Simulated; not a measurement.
IrPt:
```
IrPt
1.0
    3.09670     0.00000     0.00000
    0.00000     3.09670     0.00000
    0.00000     0.00000     3.09670
Ir Pt
1 1
Direct
  0.00000   0.00000   0.00000
  0.50000   0.50000   0.50000
```

Relaxed with PBEsol. Special points in fractions of this cell's reciprocal vectors: Γ (0.000, 0.000, 0.000); X (0.000, 0.500, 0.000); M (0.500, 0.500, 0.000); R (0.500, 0.500, 0.500).

Problem. List the band energies nearest the Fermi level at these points for PBEsol (plane waves, PAW).

Solution. In eV from the Fermi level; about four levels below and three above (degenerate sets whole), none deeper than 8.9 eV; … stands for higher levels left out; points with the same levels are listed once.

| k | below | above |
|---|---|---|
| Γ | -3.73 -3.73 -3.73 -0.82 -0.82 | 1.07 1.07 1.07 |
| X | -2.56 -2.56 -2.07 -1.18 -0.10 | 0.76 14.63 … |
| M | -0.86 -0.81 -0.05 -0.05 | 0.08 1.68 1.68 |
| R | -4.50 -4.50 -4.50 -0.78 -0.78 | 0.17 0.17 4.72 |

Space group Pm-3m (CsCl type). The start of the workflow was typed in or built on a structure type; neither database checked (COD, Materials Project) lists it. Its standing as an ambient phase is unchecked. The PBEsol relaxation kept the symmetry of its start. At this level the phase is mechanically unstable. No spin polarisation was allowed. Its formation energy is positive at this level, so the cell may be metastable or incomplete. Scalar-relativistic: spin–orbit coupling is off unless named, which matters more the heavier the elements.

Potentials: the earlier of the program's two PAW sets. The files were generated under PBE; for other functionals the program regenerates the frozen cores, and for LDA and PBEsol the local potential too.
